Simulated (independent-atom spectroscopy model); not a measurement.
# Microprobe k-ratios of Si₃N₄

Material: Si₃N₄, density 3.17 g/cm³ (nominal value). Simulated microprobe data: single-scattering Monte Carlo (8000 tracks, Dirac elastic cross sections, Joy-Luo stopping), k-ratios against notional pure-element standards, absorption on the way out, no fluorescence or Coster-Kronig feeding. H to Be give no line. Absorption of lines under 1 keV comes from tables that are poor there, so their k-ratios are uncertain by tens of per cent; lines near an edge of the matrix are ill-defined too.

Beam 10 keV at normal incidence, take-off angle 40°.

```csv
line,mass share (%),k-ratio,k / mass fraction,escaping fraction,mean depth (nm)
Si Kα,60.1,0.559,0.93,0.94,270
N Kα,39.9,0.174,0.44,0.31,320
```

Run: 0.43 s of CPU time on 1 thread of Intel(R) Xeon(R) Processor @ 2.60GHz (shared host), peak memory 0.87 GiB. The time includes the standards where they had not yet been cached.
